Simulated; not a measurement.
Here is the system:

FeS$_{2}$:
```xyz
6
Lattice="4.3674 0.0000 0.0000 0.0000 5.3332 0.0000 0.0000 0.0000 3.3444" Properties=species:S:1:pos:R:3 pbc="T T T"
Fe     0.0000     0.0000     0.0000
Fe     2.1837     2.6666     1.6722
S      0.9047     1.9969     0.0000
S      3.0884     0.6697     1.6722
S      1.2790     4.6635     1.6722
S      3.4627     3.3363     0.0000
```

This is the PBEsol-relaxed structure. Cartesian axes are those of the cell as given.

Q: All from PBEsol (plane waves, PAW), unless another level is named. Predict the electronic dielectric constant ε∞ (DFPT).

A: 21.4 (xx), 20.1 (yy), 18.6 (zz).

Q: Next, the Born charges (a third of the trace)?

A: Fe -4.87, S +2.43 e.

Space group Pnnm. The cell was relaxed with PBEsol under the symmetry of its start. The workflow began spin-polarised and lost its moments.

Potentials: the later of the program's two PAW sets.
